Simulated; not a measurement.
AlSn$_{2}$Sb:
```
CELL_PARAMETERS angstrom
      2.26739     1.30908     7.34190
     -2.26739     1.30908     7.34190
      0.00000    -2.61816     7.34190
ATOMIC_POSITIONS crystal
  Al 0.99171 0.99171 0.99171
  Sb 0.11617 0.11617 0.11617
  Sn 0.50647 0.50647 0.50647
  Sn 0.63569 0.63569 0.63569
```

Relaxed with r²SCAN. Special points in fractions of this cell's reciprocal vectors: Γ (0.000, 0.000, 0.000); T (0.500, 0.500, 0.500); H2 (0.812, 0.188, 0.500); H0 (0.500, -0.188, 0.188); L (0.500, 0.000, 0.000); S0 (0.344, -0.344, 0.000); S2 (0.656, 0.000, 0.344); F (0.500, 0.000, 0.500).

Problem. List the band energies nearest the Fermi level at these points for plane-wave PAW r²SCAN.

Solution. In eV from the Fermi level; about four levels below and three above (degenerate sets whole), none deeper than 8.9 eV; points with the same levels are listed once.

```csv
k,below,above
Γ,-1.69 -1.69 -0.81 -0.31,0.22 0.22 1.68
T,-1.58 -1.58 -0.25 -0.25,0.21 1.48 2.50 2.50
H2,-4.03 -3.03 -2.27 -2.04,1.17 1.66 3.41
L,-3.47 -3.10 -2.76 -1.38,1.01 1.92 3.33
S0,-4.09 -2.98 -2.45 -1.99,1.07 2.32 2.88
F,-2.63 -1.37 -0.88 -0.23,0.74 1.63 2.84
```

Space group R3m. The start of the workflow was typed in or built on a structure type; neither database checked (COD, Materials Project) lists it. Whether it is the stable phase at ambient conditions was not checked. The cell was relaxed with r²SCAN under the symmetry of its start; its stability against distortions is not shown here. The volume moved by 33 % from the start of the relaxation. Spin–orbit coupling is left out wherever it is not named.

Potentials: the earlier of the program's two PAW sets. The files were generated under PBE; for other functionals the program regenerates the frozen cores, and for LDA and PBEsol the local potential too.
